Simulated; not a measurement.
## Li7Ge and its competing phases

The calculation used DFT PBE, scalar-relativistic, plane waves, PAW. All cells share a 420 eV cutoff and Γ-centred k meshes spaced at most about 0.3 Å⁻¹ (about 0.25 or finer for metals, 2π included). No spin polarisation.

The zero of energy is the elements' standard structures at the same level; no fitted shifts are applied.

These are static total energies at zero pressure.

The competitors are the elements and 4 reference phases of this chemical system (from databases or known types: Li15Ge4, Li3Ge, Li9Ge4, LiGe), relaxed at the same level; other known phases may be missing.

The candidate was reached from: ordered superstructure of fcc.

```cif
data_structure
_symmetry_space_group_name_H-M 'P4/mmm'
_symmetry_Int_Tables_number 123
_cell_length_a 5.5629
_cell_length_b 5.5629
_cell_length_c 4.4103
_cell_angle_alpha 90.000
_cell_angle_beta 90.000
_cell_angle_gamma 90.000
_cell_volume 136.48
loop_
_atom_site_label
_atom_site_type_symbol
_atom_site_symmetry_multiplicity
_atom_site_Wyckoff_symbol
_atom_site_fract_x
_atom_site_fract_y
_atom_site_fract_z
_atom_site_occupancy
Li1 Li 4 k 0.77122 0.77122 0.50000 1
Li2 Li 1 c 0.50000 0.50000 0.00000 1
Li3 Li 2 f 0.50000 0.00000 0.00000 1
Ge1 Ge 1 a 0.00000 0.00000 0.00000 1
```

**Question.** Where does it stand against these competitors?

**Answer.** Not stable. Its formation energy is -0.149 eV/atom. The lowest competing mixture at this composition is this:

```csv
phase,space group,source,share of atoms,ΔE_f (eV/atom)
Li,-,element,0.4062,-0.0036
Li15Ge4,I-43d (No. 220),Materials Project,0.5938,-0.334
```

The lowest database cell of Li (-0.0036) lies slightly below the reference, hence the non-zero entry.

The mixture lies at -0.200 eV/atom, and the candidate lies 51 meV/atom above it. The candidate matches no cell in the subsets of the Crystallography Open Database and the Materials Project at hand. Checks: imaginary modes on a 1×1×2 q mesh (to 43i cm⁻¹). So it is a saddle point, neither stable nor metastable.
